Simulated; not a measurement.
RbI:
```yaml
crystal:
  lattice:
    - [0.00000, 3.55232, 3.55232]
    - [3.55232, 0.00000, 3.55232]
    - [3.55232, 3.55232, 0.00000]
  atoms:
    - { symbol: Rb, position: [0.00000, 0.00000, 0.00000] }
    - { symbol: I, position: [0.50000, 0.50000, 0.50000] }
```

This is the LDA-relaxed structure.

**Question.** All from the unnamed program at the LDA level (PAW), unless another level is named. Give the Debye temperature from the elastic constants.

**Answer.** 118 K.

**Question.** And the vibrational entropy at 300 K?

**Answer.** 57.0 J/(K·mol of atoms).

**Question.** Predict the elastic constants (relaxed ions, GPa).

**Answer.** C11 = 37.7, C12 = 3.2, C44 = 2.7.

**Question.** Next, the zero-point energy?

**Answer.** 11.8 meV/atom.

Space group Fm-3m (rock salt). Symmetry was held in the LDA relaxation; phonons on a q-mesh show no instability. Spin–orbit coupling is left out wherever it is not named.

Potentials: the later of the program's two PAW sets.
